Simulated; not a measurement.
## Property card for Ni₃N

Ni3N:
```xyz
8
Lattice="4.5473 0.0000 0.0000 -2.2737 3.9381 0.0000 0.0000 0.0000 4.2362" Properties=species:S:1:pos:R:3 pbc="T T T"
Ni    -1.5254     2.6421     2.1181
Ni     1.4965     0.0000     0.0000
Ni     0.7482     1.2960     2.1181
Ni    -0.7482     1.2960     0.0000
Ni     3.0509     0.0000     2.1181
Ni     1.5254     2.6421     0.0000
N      2.2737     1.3127     3.1772
N      0.0000     2.6254     1.0591
```

Space group P6_322 (No. 182); conventional cell a = 4.547 Å, b = 4.547 Å, c = 4.236 Å, α = 90.00°, β = 90.00°, γ = 120.00°.

Method: DFT-PBEsol with PAW potentials. Geometry: relaxed at this level of theory. Other levels are named where they apply.

### Cell and energy

* **Volume per atom**: 9.48 Å³
* **Density**: 8.32 g/cm³
* **Formation energy from the elements (no fitted shifts)**: -4.4 kJ/mol-atom

### Electronic structure

Electronic character: metallic (no gap)
Density of states at the Fermi level: 0.57 states/eV per atom (mean over ±0.08 eV)

### Mechanics

Bulk modulus (Birch–Murnaghan fit): 228 GPa
Pressure derivative B′: 5.5
Elastic constants (relaxed ions, GPa): C11 = 330, C12 = 176, C13 = 185, C33 = 315, C44 = 102
Mechanical stability: stable (all eigenvalues of C positive)
Hill bulk and shear moduli: 230 and 83.7 GPa
Young's modulus: 224 GPa
Poisson's ratio: 0.34
Debye temperature from the elastic constants: 501 K

### Phonons

- Highest zone-centre frequency = 637 cm⁻¹
- Zone-centre stability = no imaginary mode at Γ

The workflow started from a Materials Project entry (that database holds measured and hypothetical structures alike); the Crystallography Open Database copy checked does not list it. Its standing as an ambient phase is unchecked. The cell was relaxed with PBEsol under the symmetry of its start. The run is not spin-polarised. As this level gives no gap, shear constants depend on the k-mesh and smearing (Fermi–Dirac, 0.1 eV here). As this level gives no gap, phonon frequencies hold no LO–TO term and depend on the k-mesh and smearing (Fermi–Dirac, 0.1 eV here). On the denser mesh and wider smearing of the elastic run this cell carries a stress of 0.5 GPa. The references are the lowest solids computed at this level, not always the standard phases (solids in place of the gases).

Potentials: the later of the program's two PAW sets.
